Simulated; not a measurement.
# How far is this TiH5 from the hull?

Computed with an electronic-structure code, DFT PBE, scalar-relativistic, plane waves, PAW. All cells share a 420 eV cutoff and Γ-centred k meshes spaced about 0.3 Å⁻¹ or finer (0.25 for metals, 2π included). No spin polarisation.

The zero of energy is the elements' standard structures at the same level (H₂ as a molecule); no fitted shifts are applied.

All energies are static (0 K, no zero-point motion). No dispersion correction is applied, so the spacing and binding between layers, chains or molecules are poorly described (TiH5 P1). With hydrogen, zero-point motion can shift formation energies by some tens of meV/atom.

The competitors are the elements and 5 reference phases of this chemical system (from databases or known types: Ti2H3, Ti4H5, Ti4H7, TiH, TiH2), relaxed at the same level; other known phases may be missing.

The candidate was reached from: a relaxed cell, shaken at random and relaxed again.

```cif
data_structure
_symmetry_space_group_name_H-M 'P1'
_symmetry_Int_Tables_number 1
_cell_length_a 2.9514
_cell_length_b 2.9515
_cell_length_c 17.7112
_cell_angle_alpha 91.470
_cell_angle_beta 90.209
_cell_angle_gamma 119.954
_cell_volume 133.61
loop_
_atom_site_label
_atom_site_type_symbol
_atom_site_symmetry_multiplicity
_atom_site_Wyckoff_symbol
_atom_site_fract_x
_atom_site_fract_y
_atom_site_fract_z
_atom_site_occupancy
Ti1 Ti 1 a 0.69123 0.31558 0.92187 1
Ti2 Ti 1 a 0.37795 0.68273 0.07555 1
H1 H 1 a 0.36357 0.65870 0.96583 1
H2 H 1 a 0.01760 0.97042 0.86853 1
H3 H 1 a 0.05155 0.02789 0.12890 1
H4 H 1 a 0.70559 0.33963 0.03159 1
H5 H 1 a 0.25127 0.71171 0.30642 1
H6 H 1 a 0.40180 0.63402 0.33208 1
H7 H 1 a 0.58107 0.39932 0.69563 1
H8 H 1 a 0.68273 0.26706 0.66969 1
H9 H 1 a 0.89742 0.07032 0.48928 1
H10 H 1 a 0.97823 0.92262 0.51465 1
```

Task: Into what would it decompose?

Result: Its formation energy is -0.158 eV/atom. The lowest competing mixture at this composition is this:

```csv
phase,space group,source,share of atoms,ΔE_f (eV/atom)
H₂ gas,-,element,0.5000,0.000
TiH2,I4/mmm (No. 139),Materials Project,0.5000,-0.494
```

The mixture lies at -0.247 eV/atom, and the candidate lies 89 meV/atom above it. The candidate matches no cell in the subsets of the Crystallography Open Database and the Materials Project at hand. At finite temperature the entropy of the gas favours decomposition further. It holds H–H pairs as short as in free H₂ molecules (shortest 0.75 Å).
